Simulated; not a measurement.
# GeBr4 and its competing phases

Theory: DFT PBE, scalar-relativistic, plane waves, PAW. All cells share a 420 eV cutoff and Γ-centred k meshes spaced at most about 0.3 Å⁻¹ (about 0.25 or finer for metals, 2π included). No spin polarisation.

Formation energies are uncorrected and refer to the elements' standard structures at the same level. The references include crystalline Br.

All energies are static (0 K, no zero-point motion). Weakly bound directions are ill-defined at this level, which has no dispersion term (Pa-3), and this can change margins and order among such cells. The reference form of Br is held partly by dispersion forces, which this level lacks.

The competitors are the elements and 2 reference phases of this chemical system (from databases or known types: GeBr2, GeBr4), relaxed at the same level; other known phases may be missing.

The candidate was reached from: random cell.

```
Ge Br
1.0
     6.12076    0.00000    0.00000
    -3.06038    5.30073    0.00000
     0.00000    0.00000    5.32350
Ge Br
1 4
Direct
  0.00000 0.00000 0.00000
  0.00000 0.00000 0.50000
  0.50000 0.00000 0.00000
  0.00000 0.50000 0.00000
  0.50000 0.50000 0.00000
```

Problem. Is it stable, and against what?

Solution. Not the lowest form: another structure of the same formula lies lower. Its formation energy is -0.052 eV/atom. The lowest competing phase at this composition is this:

| phase | space group | source | share of atoms | ΔE_f (eV/atom) |
| --- | --- | --- | --- | --- |
| GeBr4 | Pa-3 (No. 205) | COD | 1.0000 | -0.635 |

The candidate lies 0.58 eV/atom above this phase. The candidate matches no cell in the subsets of the Crystallography Open Database and the Materials Project at hand. A phase this far over the hull is unlikely to be made.
